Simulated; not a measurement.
The following input was run with an electronic-structure code.

```yaml
crystal:
  lattice:
    - [-1.7362104421, 1.7053856745, 3.7904442225]
    - [1.7362104421, -1.6444035486, 3.7630005751]
    - [1.7362104421, 1.6444035486, -3.7630005751]
  atoms:
    - { symbol: Be, position: [0.7687884018, 0.2604831552, 0.5083052465] }
    - { symbol: Be, position: [0.2285233203, 0.7465410573, 0.4819822631] }
    - { symbol: Be, position: [0.5014573186, 0.4925284273, 0.0089288913] }
    - { symbol: Ir, position: [0.0012309592, 0.0004473602, 0.0007835991] }
basis:
  ecutwfc: 420
kpoints:
  mp_grid: { grid: [16, 16, 16] }
hamiltonian:
  xc: pbesol
scf:
  occupations: { method: gaussian, width: 0.1 }
output:
  forces: true
  stress: true
  eigenvalues: true
```

Launched with
```bash
dft run input.yaml --threads 1 --pin off --max-ram 1331MiB --backend cpu --events-out ev --progress --plain --runs-dir out
```

Theory: DFT PBEsol, scalar-relativistic, plane waves, PAW.

From the run's log, abridged:

```
Pseudopotentials: kind: paw
Pseudopotential: Be, paw, valence charge 2, recommended cutoff 420 eV (normal)
Pseudopotential: Ir, paw, valence charge 17, recommended cutoff 420 eV (normal)
Functional definition: PBEsol
Crystal: 4 atoms, lattice volume = 43.927 Å³
Basis set: ecut = 420 eV, 853 PW (Γ), exchange–correlation on 64×60×60 points (8 copies of the dense FFT grid, shifted against one another)
Bands: 16, of which v1, the nominal top of the filled ones, is band 12 counted from 1 (11 counted from 0)
Symmetry: 2 space group operations
Space group: Cm (ITA 8), of the structure as read, at distance tolerance 3.5e-5 Å
k-points: 1098 of 4096 (time reversal used)
Initial density: superposition of atomic densities (neutral atoms: chi_scale 0, normalization atom), corrected by the library's trained network
Initial wavefunctions: pseudopotential atomic-orbital guess
Functional: x = pbesol(κ = 0.804, μ = 0.12345679), c = pbesol(β = 0.046)
SCF iter   1: F=—  HF=-12071.410974 eV  |F-HF|=—  |Δ(HF+E_count)|=         —  Δρ=5.46e-3  dr2=1.73e-2  ethr=1.77e-3  ⟨swp⟩=5.1  Hψ=87812  notcnv=0
SCF iter   2: F=—  HF=-12071.407743 eV  |F-HF|=—  |Δ(HF+E_count)|=   3.23e-3  Δρ=2.34e-3  dr2=3.23e-3  ethr=7.53e-5  ⟨swp⟩=1.0  Hψ=26433  notcnv=0
SCF iter   3: F=—  HF=-12071.406924 eV  |F-HF|=—  |Δ(HF+E_count)|=   8.19e-4  Δρ=1.19e-3  dr2=9.26e-4  ethr=1.40e-5  ⟨swp⟩=1.0  Hψ=17469  notcnv=0
SCF iter   4: F=—  HF=-12071.406606 eV  |F-HF|=—  |Δ(HF+E_count)|=   3.18e-4  Δρ=1.14e-4  dr2=2.34e-6  ethr=4.03e-6  ⟨swp⟩=2.1  Hψ=24179  notcnv=0
SCF iter   5: F=—  HF=-12071.406599 eV  |F-HF|=—  |Δ(HF+E_count)|=   7.08e-6  Δρ=1.67e-5  dr2=1.15e-7  ethr=1.02e-8  ⟨swp⟩=2.4  Hψ=26309  notcnv=0
SCF iter   6: F=-12071.406599 eV  HF=-12071.406599 eV  |F-HF|=2.61e-9  |Δ(HF+E_count)|=   2.30e-8  Δρ=3.48e-6  dr2=5.52e-9  ethr=4.35e-10  ⟨swp⟩=5.3  Hψ=65375  notcnv=0
SCF 1 converged in 6 iterations: F = -12071.406599 eV  dr2 = 5.52e-9
SCF converged after 6 iterations
Free energy (F): -12071.406599 eV
Harris-Foulkes:  -12071.406599 eV  (|F-HF|=2.61e-9)
Internal energy: -12071.400373 eV  (E = F + TS)
E sigma→0 (E₀):  -12071.403486 eV
Entropy (-TS):   -0.006226 eV (-1.556 meV/atom)
Fermi energy:    11.778647 eV
--- Per-component energies (eV) ---
  E_band       = -260.491418
  E_kinetic    = 676.390572
  E_local      = -2048.478478  (includes V_loc(G=0)·N_el)
  E_nonlocal   = 88.301432
  E_hartree    = 809.935858
  E_xc         = -322.380449
  E_vxc        = -358.296062  (∫ρ·V_xc dr)
  E_paw        = -9259.947239  (= ΣΔE_a)
  E_vpaw       = -238.278356  (= ΣTr[D̂ρ^β])
  E_aug_tail   = 0.000059  (compensation charges beyond the density's cutoff)
  E_ewald      = -2015.516005
  E_core_change = 0.293879  (= ΣΔE_core)
  E_smearing   = -0.006226  (= −TS)
--- Forces (eV/Å), atoms counted from 1 ---
  atom   1  Be     0.00000000    -0.17493221    -0.40735899
  atom   2  Be     0.00000000     0.31790078     0.17131311
  atom   3  Be     0.00000000    -0.12812953     0.09235865
  atom   4  Ir     0.00000000    -0.01483852     0.14369164
--- Stress (GPa, compression-positive) ---
      -20.558203       0.000000       0.000000
        0.000000     -22.419364      -1.461117
        0.000000      -1.461116     -19.798165
  P = ⅓ Tr σ = -20.9252 GPa (-209.252 kbar)
--- Band table (eV; the first three rows and the last of 1098) ---
  k-point 0: bands = ["-80.1270", "-36.9937", "-36.9709", "-36.9572", "1.9750", "7.6425", "7.8944", "8.4726", "8.8800", "10.0379", "10.1123", "14.8059", "15.2551", "16.6090", "16.8481", "17.3134"]
  k-point 1: bands = ["-80.1269", "-36.9951", "-36.9718", "-36.9571", "2.0739", "7.6668", "7.9382", "8.3340", "8.7300", "9.8386", "10.4646", "14.8088", "15.2336", "15.6712", "16.7205", "17.7417"]
  k-point 2: bands = ["-80.1267", "-36.9990", "-36.9743", "-36.9569", "2.3677", "7.7440", "8.0141", "8.0775", "8.5025", "9.3458", "11.1760", "14.4026", "14.7159", "15.3223", "16.6547", "17.8221"]
  k-point 1097: bands = ["-80.1269", "-36.9942", "-36.9713", "-36.9587", "3.7535", "5.0023", "7.7114", "9.3571", "9.7334", "9.9636", "10.0918", "11.5111", "12.1541", "18.2251", "18.7948", "18.9081"]
```

Self-consistency was reached.

Spin–orbit coupling is left out, which can shift energies with elements as heavy as these.

The PBEsol single point behind this (4 atoms in its input) took 75 s of wall time on one thread (processor not recorded). The program was a development build.
